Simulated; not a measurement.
The relaxed structure here is a generated cell of TiSi2: the first start was made by a random draw of sites in a space group, and the end was not matched to a known phase here, so it may be hypothetical. Known forms of TiSi2 include space group No. 63, 70.

One stationary structure of TiSi2. Space group P3m1 (No. 156). Calculation: PBE (plane waves to 420 eV, PAW, scalar-relativistic).

```cif
data_Si4Ti2
_chemical_formula_sum 'Si4 Ti2'
_space_group_name_H-M_alt 'P3m1'
_space_group_IT_number 156
_space_group_name_Hall 'P 3 -2"'
_cell_length_a 4.86984
_cell_length_b 4.86984
_cell_length_c 4.89279
_cell_angle_alpha 90.000
_cell_angle_beta 90.000
_cell_angle_gamma 120.000
loop_
_atom_site_label
_atom_site_type_symbol
_atom_site_symmetry_multiplicity
_atom_site_Wyckoff_symbol
_atom_site_fract_x
_atom_site_fract_y
_atom_site_fract_z
_atom_site_occupancy
Si1 Si 3 d 0.00030 0.50015 0.55685 1
Si2 Si 1 a 0.00000 0.00000 0.24633 1
Ti1 Ti 1 a 0.00000 0.00000 0.76774 1
Ti2 Ti 1 c 0.66667 0.33333 0.05796 1
```

| Quantity | Value |
|---|---|
| Volume per atom | 16.75 Å³ |
| Density | 3.44 g/cm³ |
| Band gap | no gap (metallic) |
| Density of states at the Fermi level | about 0.82 states/eV/atom (0.05 eV Fermi–Dirac broadening, 11×11×10 k-mesh) |
| Shortest distances | Si–Ti 2.34 Å; Si–Si 2.43 Å; Ti–Ti 3.15 Å |
| k-mesh | 11×11×10 |

Band energies at high-symmetry points (eV from the Fermi level; labels of this space group; no spin-orbit coupling), from −5 eV up to 1.6 eV:

| point | energies |
|---|---|
| Γ | -4.85 -4.85 -4.46 -4.46 -3.59 -1.03 -0.91 -0.91 -0.61 -0.61 1.63 |
| M | -3.64 -3.09 -2.21 -1.30 -1.28 -1.15 -0.01 0.00 0.23 0.58 0.67 1.58 |
| K | -4.57 -3.25 -3.21 -2.22 -2.03 -1.64 -1.11 -0.56 -0.08 0.47 0.95 1.00 1.24 |
| A | -4.44 -4.44 -2.83 -2.38 -0.84 -0.84 -0.03 -0.03 0.62 1.53 1.53 |
| L | -4.85 -4.56 -2.34 -1.57 -1.03 -1.02 -0.23 0.44 0.62 0.79 1.18 |
| H | -4.48 -3.87 -2.55 -2.39 -1.83 -0.25 -0.24 0.27 0.71 1.14 1.34 |

No spin polarisation in the result.

The run could not lose the symmetry of its start, so the end can be a saddle point.
